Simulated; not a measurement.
**Two inputs for PbS with Ni replacing Pb**

This input was run with an electronic-structure code:

```yaml
crystal:
  lattice:
    - [0.0, 8.89725, 8.89725]
    - [8.89725, 0.0, 8.89725]
    - [8.89725, 8.89725, 0.0]
  atoms:
    - { symbol: Ni, position: [0.0, 0.0, 0.0], spin: 2.0 }
    - { symbol: Pb, position: [0.0, 0.0, 0.3333333333] }
    - { symbol: Pb, position: [0.0, 0.0, 0.6666666667] }
    - { symbol: Pb, position: [0.0, 0.3333333333, 0.0] }
    - { symbol: Pb, position: [0.0, 0.3333333333, 0.3333333333] }
    - { symbol: Pb, position: [0.0, 0.3333333333, 0.6666666667] }
    - { symbol: Pb, position: [0.0, 0.6666666667, 0.0] }
    - { symbol: Pb, position: [0.0, 0.6666666667, 0.3333333333] }
    - { symbol: Pb, position: [0.0, 0.6666666667, 0.6666666667] }
    - { symbol: Pb, position: [0.3333333333, 0.0, 0.0] }
    - { symbol: Pb, position: [0.3333333333, 0.0, 0.3333333333] }
    - { symbol: Pb, position: [0.3333333333, 0.0, 0.6666666667] }
    - { symbol: Pb, position: [0.3333333333, 0.3333333333, 0.0] }
    - { symbol: Pb, position: [0.3333333333, 0.3333333333, 0.3333333333] }
    - { symbol: Pb, position: [0.3333333333, 0.3333333333, 0.6666666667] }
    - { symbol: Pb, position: [0.3333333333, 0.6666666667, 0.0] }
    - { symbol: Pb, position: [0.3333333333, 0.6666666667, 0.3333333333] }
    - { symbol: Pb, position: [0.3333333333, 0.6666666667, 0.6666666667] }
    - { symbol: Pb, position: [0.6666666667, 0.0, 0.0] }
    - { symbol: Pb, position: [0.6666666667, 0.0, 0.3333333333] }
    - { symbol: Pb, position: [0.6666666667, 0.0, 0.6666666667] }
    - { symbol: Pb, position: [0.6666666667, 0.3333333333, 0.0] }
    - { symbol: Pb, position: [0.6666666667, 0.3333333333, 0.3333333333] }
    - { symbol: Pb, position: [0.6666666667, 0.3333333333, 0.6666666667] }
    - { symbol: Pb, position: [0.6666666667, 0.6666666667, 0.0] }
    - { symbol: Pb, position: [0.6666666667, 0.6666666667, 0.3333333333] }
    - { symbol: Pb, position: [0.6666666667, 0.6666666667, 0.6666666667] }
    - { symbol: S, position: [0.1666666667, 0.1666666667, 0.1666666667] }
    - { symbol: S, position: [0.1666666667, 0.1666666667, 0.5] }
    - { symbol: S, position: [0.1666666667, 0.1666666667, 0.8333333333] }
    - { symbol: S, position: [0.1666666667, 0.5, 0.1666666667] }
    - { symbol: S, position: [0.1666666667, 0.5, 0.5] }
    - { symbol: S, position: [0.1666666667, 0.5, 0.8333333333] }
    - { symbol: S, position: [0.1666666667, 0.8333333333, 0.1666666667] }
    - { symbol: S, position: [0.1666666667, 0.8333333333, 0.5] }
    - { symbol: S, position: [0.1666666667, 0.8333333333, 0.8333333333] }
    - { symbol: S, position: [0.5, 0.1666666667, 0.1666666667] }
    - { symbol: S, position: [0.5, 0.1666666667, 0.5] }
    - { symbol: S, position: [0.5, 0.1666666667, 0.8333333333] }
    - { symbol: S, position: [0.5, 0.5, 0.1666666667] }
    - { symbol: S, position: [0.5, 0.5, 0.5] }
    - { symbol: S, position: [0.5, 0.5, 0.8333333333] }
    - { symbol: S, position: [0.5, 0.8333333333, 0.1666666667] }
    - { symbol: S, position: [0.5, 0.8333333333, 0.5] }
    - { symbol: S, position: [0.5, 0.8333333333, 0.8333333333] }
    - { symbol: S, position: [0.8333333333, 0.1666666667, 0.1666666667] }
    - { symbol: S, position: [0.8333333333, 0.1666666667, 0.5] }
    - { symbol: S, position: [0.8333333333, 0.1666666667, 0.8333333333] }
    - { symbol: S, position: [0.8333333333, 0.5, 0.1666666667] }
    - { symbol: S, position: [0.8333333333, 0.5, 0.5] }
    - { symbol: S, position: [0.8333333333, 0.5, 0.8333333333] }
    - { symbol: S, position: [0.8333333333, 0.8333333333, 0.1666666667] }
    - { symbol: S, position: [0.8333333333, 0.8333333333, 0.5] }
    - { symbol: S, position: [0.8333333333, 0.8333333333, 0.8333333333] }
magnetization:
  spin_polarized: true
kpoints:
  mp_grid: { grid: [2, 2, 2] }
scf:
  occupations: { method: fermi_dirac, width: 0.01 }
hamiltonian:
  xc: revpbe
  pseudopotentials: { kind: paw }
output:
  forces: true
  stress: true
  populations: true
  efg:
    quadrupole_moments_barn: { Ni: 0.162, S: -0.0694 }
    contact_densities: true
  write_density: true
  write_potential: true
  elf: true
  volumetric_format: npy
basis:
  xc_grid: 2
```

```sh
dft run input.yaml --threads 4 --pin off --max-ram 10240MiB --backend cpu --events-out ev --progress --plain --runs-dir out
```

It converged. Of its output the block on the nuclei alone is shown, without the SCF iterations, energies, forces and stress (one atom of each set):

```
--- PAW observables at the nuclei: V_zz in 10²¹ V/m², potentials from the cell's mean, atoms counted from 1 ---
  atom   1  Ni V_zz =    +0.000000   η = 0.0000   by run symmetry: forbidden   C_q = +0.0000 MHz
            electrostatic potential = -3568.818186 V   contact ρ = 130438.144299 e/Å³   contact ρ_s (e/Å³): all electrons -1.207156, valence +2.333384
  atom   2  Pb V_zz =    -1.147237   η = 0.5167   by run symmetry: allowed
            electrostatic potential = -17478.055450 V   contact ρ = 16542595.232221 e/Å³   contact ρ_s (e/Å³): all electrons +1.722172, valence +1.762529
  atom   5  Pb V_zz =    +0.010412   η = 0.0000   by run symmetry: allowed
            electrostatic potential = -17478.014684 V   contact ρ = 16542594.350053 e/Å³   contact ρ_s (e/Å³): all electrons +1.727930, valence +1.769055
  atom  15  Pb V_zz =    +0.495933   η = 0.0000   by run symmetry: allowed
            electrostatic potential = -17478.011442 V   contact ρ = 16542592.538221 e/Å³   contact ρ_s (e/Å³): all electrons +4.524303, valence +4.637605
  atom  28  S  V_zz =    -0.093637   η = 0.0000   by run symmetry: allowed   C_q = +0.1571 MHz
            electrostatic potential = -1636.305677 V   contact ρ = 19782.792499 e/Å³   contact ρ_s (e/Å³): all electrons +0.004830, valence +0.005948
  atom  30  S  V_zz =    +1.241821   η = 0.0000   by run symmetry: allowed   C_q = -2.0839 MHz
            electrostatic potential = -1636.308866 V   contact ρ = 19782.954891 e/Å³   contact ρ_s (e/Å³): all electrons +0.156713, valence +0.162994
  atom  32  S  V_zz =    -0.148078   η = 0.9909   by run symmetry: allowed   C_q = +0.2485 MHz
            electrostatic potential = -1636.311435 V   contact ρ = 19782.801000 e/Å³   contact ρ_s (e/Å³): all electrons +0.005302, valence +0.006701
  atom  41  S  V_zz =    +0.000000   η = 0.0000   by run symmetry: forbidden   C_q = -0.0000 MHz
            electrostatic potential = -1636.251368 V   contact ρ = 19782.715099 e/Å³   contact ρ_s (e/Å³): all electrons +0.236806, valence +0.241681
```

Task: Can these gradients be trusted, and how do they compare with a run on standard settings?

Result: As results of these settings, within the limits told below. Against the standard input the change is `basis.xc_grid`: not typed → 2; `hamiltonian.xc`: pbe → revpbe. A site carries the number of its first atom; V_zz in 10²¹ V/m².

```tsv
site	V_zz standard	η standard	V_zz here	η here
Ni	0.00	–	0.00	–
Pb2	-1.16	0.55	-1.15	0.52
Pb15	0.39	0.00	0.50	0.00
S28	-0.094	0.00	-0.094	0.00
S30	1.22	0.00	1.24	0.00
S32	0.16	0.94	-0.15	0.99
```

The largest change of V_zz along a kept axis is on Pb15, from 0.39 to 0.50. On S32 the largest principal value lies along another axis in the second run, so the two V_zz can't be compared directly. Other sites with |V_zz| of 0.02 or less aren't listed. SCF iterations: 19 and 18.

On the reference run: The defect repeats with the cell of 54 atoms, so it feels its images: sites between two images don't show the values beside a lone defect, and zeros or small values of η there can come from the images' arrangement. The partly filled level is held symmetric here, which is probably an artefact: real centres of this kind distort or bind the carrier to one neighbour. The defect cell has no gap above 0.1 eV on its mesh, so the values can hang on the smearing and the k-mesh. Spin–orbit coupling is left out, which by the program's warning shifts gradients at and beside heavy atoms such as Pb by some per cent, and by up to a factor of two. The neighbours have not yet relaxed around the defect (largest force 0.64 eV/Å), and relaxing can change the values around it severalfold.

Of two timed runs behind this (inputs of 54 atoms), the shorter took 2.1 min of wall time and the longer 2.5 min, on 4 threads of Intel Xeon Platinum 8375C (Ice Lake). The hosts were shared, and the program was a development build.
